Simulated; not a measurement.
CaC2 (MoSi2 or CaC2 type, space group No. 139) at seven volumes, the unnamed program at the r²SCAN level (PAW), shape and atoms relaxed at each. One row is withheld.

```
V (Å³/atom)  P (GPa)  gap on the k-mesh (eV)
-----------  -------  ----------------------
14.492          6.76                    1.25
14.970          4.14                    1.40
15.448          1.91                    1.53
15.926          0.01                    1.66
16.404             ?                       ?
16.881         -2.98                    1.89
17.359         -4.14                    2.00
```

Task: Fit the shown pressures and predict the withheld one.

Result: Third-order Birch–Murnaghan: P = (3/2)B₀(x^(7/2) − x^(5/2))[1 + (3/4)(B′ − 4)(x − 1)] with x = (V₀/V)^(2/3). Least squares on the six rows gives V₀ = 15.929 Å³/atom, B₀ = 58.15 GPa, B′ = 4.37. At V = 16.404, x = 0.9806 and P = -1.60 GPa. The run itself gave -1.61 GPa.

Task: Do the same for the gap.

Result: A parabola in y = ln(V/V₀) gives E_g = 1.66 + (4.1)y + (-2)y² eV; at y = 0.0294 that is 1.78 eV. The run gave 1.78 eV.

Space group I4/mmm (MoSi2 or CaC2 type). The workflow started from a Materials Project entry (that database holds measured and hypothetical structures alike); the Crystallography Open Database copy checked does not list it. COD files the formula under space group No. 2. Whether it is the stable phase at ambient conditions was not checked. The cell was relaxed with r²SCAN under the symmetry of its start; its stability against distortions is not shown here.

Potentials: the later of the program's two PAW sets.
